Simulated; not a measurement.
CsCl (CsCl type, Pm-3m) under volume change, the unnamed program at the LDA level (PAW), scaled uniformly.

```csv
V (Å³/atom),E − E(relaxed) (meV/atom),P (GPa),gap on the k-mesh (eV)
28.456,23.9,2.99,4.80
29.394,9.9,1.81,4.87
30.332,2.3,0.82,4.94
31.270,0.0,0.00,4.99
32.208,(withheld),(withheld),(withheld)
33.147,7.7,-1.24,5.08
34.085,(withheld),(withheld),not given
```

Some entries are withheld; supply them.


- 34.085, E − E(relaxed) (meV/atom): 16.4
- 34.085, P (GPa): -1.71
- 32.208, E − E(relaxed) (meV/atom): 2.0
- 32.208, P (GPa): -0.68
- 32.208, gap on the k-mesh (eV): 5.04

What does a third-order Birch–Murnaghan fit give for V₀, B₀ and B′?

V₀ = 31.27 Å³/atom, B₀ = 24.8 GPa, B′ = 5.2.

The LDA relaxation kept the symmetry of its start. Scalar-relativistic: spin–orbit coupling is off unless named, which matters more the heavier the elements.

Potentials: the earlier of the program's two PAW sets. The files were generated under PBE; for other functionals the program regenerates the frozen cores, and for LDA and PBEsol the local potential too.
